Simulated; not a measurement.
ZrSi2 (C49 type, space group Cmcm)

```
ZrSi2
1.0
    1.84434    -7.42919     0.00000
    1.84434     7.42919     0.00000
    0.00000     0.00000     3.66679
Si Zr
4 2
Direct
  0.94827   0.05173   0.75000
  0.05173   0.94827   0.25000
  0.24981   0.75019   0.75000
  0.75019   0.24981   0.25000
  0.60584   0.39416   0.75000
  0.39416   0.60584   0.25000
```

The slice is a (010) plane (indices of the conventional cell) through the point (0.948, 0.052, 0.750) (fractional), spanned by u = [001] and v = [110] in vectors of this cell: u (3.67 Å) and v (3.69 Å, at 90° to u). It covers one period; positions are fractions (u, v).

The numbers are results of r2SCAN (plane waves to 500 eV, PAW, scalar-relativistic), not measurements. k mesh 13×13×13. Inside the PAW spheres the values are not all-electron values, and peaks at nuclei hang on which shells count as valence. Relaxed ZrSi2 has the space group of a phase filed in the COD or a table of measured cells, and wasn't matched to it further. ZrSi2 is run without spin polarisation. ZrSi2 was relaxed with its symmetry unable to fall.

Three fields on this plane, each scaled to ten steps between its own extremes (0 low, 9 high; the total valence density on a logarithmic scale, the potential cut 8 eV below its top; x marks points blanked near nuclei; v = 0 in the bottom row):

Map A
```
|xxxxxx754323457xxxxx|
|xxxxxx653222356xxxxx|
|xxxxx76432223467xxxx|
|xxxx7654332334567xxx|
|xxx765544444445567xx|
|66655445678765445566|
|443333579xxx97533334|
|22112369xxxxx9632112|
|0000137xxxxxxx731000|
|0000137xxxxxxx731000|
|0000137xxxxxxx731000|
|22112369xxxxx9632112|
|443333579xxx97533334|
|66655445678765445566|
|xxx765544444445567xx|
|xxxx7654332334567xxx|
|xxxxx76432223467xxxx|
|xxxxxx653222356xxxxx|
|xxxxxx754323457xxxxx|
|xxxxxx754323457xxxxx|
```

Map B
```
|xxxxxx875444578xxxxx|
|xxxxxx865333568xxxxx|
|xxxxx87532123578xxxx|
|xxxx9863100013689xxx|
|xxx986310000013689xx|
|99986310011100136899|
|887531012xxx21013578|
|66531002xxxxx2001356|
|4431001xxxxxxx100134|
|3320001xxxxxxx100023|
|4431001xxxxxxx100134|
|66531002xxxxx2001356|
|887531012xxx21013578|
|99986310011100136899|
|xxx986310000013689xx|
|xxxx9863100013689xxx|
|xxxxx87532123578xxxx|
|xxxxxx865333568xxxxx|
|xxxxxx875444578xxxxx|
|xxxxxx876444678xxxxx|
```

Map C
```
|xxxxxx257777752xxxxx|
|xxxxxx356777653xxxxx|
|xxxxx04565556530xxxx|
|xxxx0244433344420xxx|
|xxx023321000123320xx|
|23344320000000234433|
|666653000xxx00035666|
|88864100xxxxx0014688|
|9987400xxxxxxx004789|
|9986400xxxxxxx004689|
|9987400xxxxxxx004789|
|88864100xxxxx0014688|
|666653000xxx00035666|
|23344320000000234433|
|xxx023321000123320xx|
|xxxx0244433344420xxx|
|xxxxx04565556530xxxx|
|xxxxxx356777653xxxxx|
|xxxxxx257777752xxxxx|
|xxxxxx157888751xxxxx|
```

Q: Assign the maps to these fields: electron localisation function (ELF); valence electron density; electrostatic potential energy of an electron, from the cell's mean.

A: A is the valence electron density; B is the electron localisation function (ELF); C is the electrostatic potential energy of an electron, from the cell's mean.
